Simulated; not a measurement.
FeS₂:
```
FeS2
1.0
    5.28445     0.00000     0.00000
    0.00000     5.28445     0.00000
    0.00000     0.00000     5.28445
Fe S
4 8
Cartesian
  0.00000   2.64222   2.64222
  2.64222   2.64222   0.00000
  2.64222   0.00000   2.64222
  0.00000   0.00000   0.00000
  2.01489   0.62733   4.65711
  3.26956   4.65711   0.62733
  0.62733   4.65711   2.01489
  4.65711   0.62733   3.26956
  4.65711   2.01489   0.62733
  0.62733   3.26956   4.65711
  3.26956   3.26956   3.26956
  2.01489   2.01489   2.01489
```

Cartesian axes are those of the cell as given.

Give the high-frequency dielectric tensor and the Born effective charge tensors of the independent atoms from DFPT, the unnamed program at the LDA level (PAW).


ε∞:
```
20.5  0.00  0.00
0.00  20.5  0.00
0.00  0.00  20.5
```
Z* of atom 1 (Fe), rows: field, columns: displacement, in e:
```
-5.39   0.47  -0.03
 0.03  -5.39   0.47
-0.47   0.03  -5.39
```
Z* of atom 5 (S), rows: field, columns: displacement, in e:
```
 2.70  -0.09  -0.03
 0.03   2.70  -0.09
 0.09   0.03   2.70
```

Born charges measure polarisation by displacement and can exceed static charges by far.

Space group Pa-3. The cell was relaxed with LDA under the symmetry of its start; phonons on a q-mesh show no instability. The run is not spin-polarised.

Potentials: the later of the program's two PAW sets.
